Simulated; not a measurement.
Sb2S3:
```yaml
crystal:
  lattice:
    - [11.84344, 0.00000, 0.00000]
    - [0.00000, 3.84495, 0.00000]
    - [0.00000, 0.00000, 11.40128]
  atoms:
    - { symbol: Sb, position: [0.85774, 0.75000, 0.46611] }
    - { symbol: Sb, position: [0.14226, 0.25000, 0.53389] }
    - { symbol: Sb, position: [0.64226, 0.25000, 0.96611] }
    - { symbol: Sb, position: [0.35774, 0.75000, 0.03389] }
    - { symbol: Sb, position: [0.96532, 0.25000, 0.17359] }
    - { symbol: Sb, position: [0.03468, 0.75000, 0.82641] }
    - { symbol: Sb, position: [0.53468, 0.75000, 0.67359] }
    - { symbol: Sb, position: [0.46532, 0.25000, 0.32641] }
    - { symbol: S, position: [0.87560, 0.75000, 0.06200] }
    - { symbol: S, position: [0.12440, 0.25000, 0.93800] }
    - { symbol: S, position: [0.62440, 0.25000, 0.56200] }
    - { symbol: S, position: [0.37560, 0.75000, 0.43800] }
    - { symbol: S, position: [0.04784, 0.75000, 0.37975] }
    - { symbol: S, position: [0.95216, 0.25000, 0.62025] }
    - { symbol: S, position: [0.45216, 0.25000, 0.87975] }
    - { symbol: S, position: [0.54784, 0.75000, 0.12025] }
    - { symbol: S, position: [0.30040, 0.25000, 0.18784] }
    - { symbol: S, position: [0.69960, 0.75000, 0.81216] }
    - { symbol: S, position: [0.19960, 0.75000, 0.68784] }
    - { symbol: S, position: [0.80040, 0.25000, 0.31216] }
```

Relaxed with r²SCAN. Special points in fractions of this cell's reciprocal vectors: Γ (0.000, 0.000, 0.000); X (0.500, 0.000, 0.000); S (0.500, 0.500, 0.000); Y (0.000, 0.500, 0.000); Z (0.000, 0.000, 0.500); U (0.500, 0.000, 0.500); R (0.500, 0.500, 0.500); T (0.000, 0.500, 0.500).

Question: List the band energies nearest the valence-band maximum at these points for plane-wave PAW r²SCAN.

Answer: In eV from the valence-band maximum; about four levels below and three above (degenerate sets whole), none deeper than 8.9 eV; points with the same levels are listed once.

| k | below | above |
|---|---|---|
| Γ | -0.23 -0.23 -0.10 0.00 | 1.80 1.82 1.84 |
| X | -0.20 -0.20 -0.04 -0.04 | 1.77 1.77 2.05 2.05 |
| S | -0.49 -0.49 -0.49 -0.49 | 2.54 2.54 2.54 2.54 |
| Y | -0.66 -0.66 -0.31 -0.31 | 2.53 2.53 2.59 2.59 |
| Z | -0.24 -0.24 -0.08 -0.08 | 1.56 1.56 2.42 2.42 |
| U | -0.31 -0.31 -0.25 -0.25 | 1.59 1.59 2.32 2.32 |
| R | -0.78 -0.78 -0.78 -0.78 | 2.40 2.40 2.40 2.40 |
| T | -0.79 -0.79 -0.55 -0.55 | 2.20 2.20 2.49 2.49 |

Space group Pnma. The cell was relaxed with r²SCAN under the symmetry of its start. A crystal of weakly bound chains computed without a dispersion correction: the cell and the soft elastic constants depend strongly on that. Scalar-relativistic: spin–orbit coupling is off unless named, which matters more the heavier the elements.

Potentials: the later of the program's two PAW sets.
